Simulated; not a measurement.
Problem. Mo₂N (anti-anatase, I4_1/amd) is relaxed with DFT-r²SCAN with PAW potentials. What lattice parameters of the conventional cell result?

Solution. a = 4.254 Å, c = 7.928 Å.

Problem. Give the free coordinates with the occupied sites.

Solution. In one choice of origin and axes:

```tsv
atom	site	symmetry	x	y	z
Mo	8e	2mm.	0.0000	0.0000	0.2364
N	4b	-4m2	0.0000	0.0000	0.5000
```

Problem. Is it a metal or does it have a gap at this level?

Solution. No gap at this level.

The workflow started from a Materials Project entry (that database holds measured and hypothetical structures alike); the Crystallography Open Database files this formula in space group No. 141, but the cells were not matched. Whether it is the stable phase at ambient conditions was not checked. Symmetry was held in the r²SCAN relaxation; whether a distortion lowers the energy is not shown. No spin polarisation was allowed. Spin–orbit coupling is left out wherever it is not named.

Potentials: the later of the program's two PAW sets.
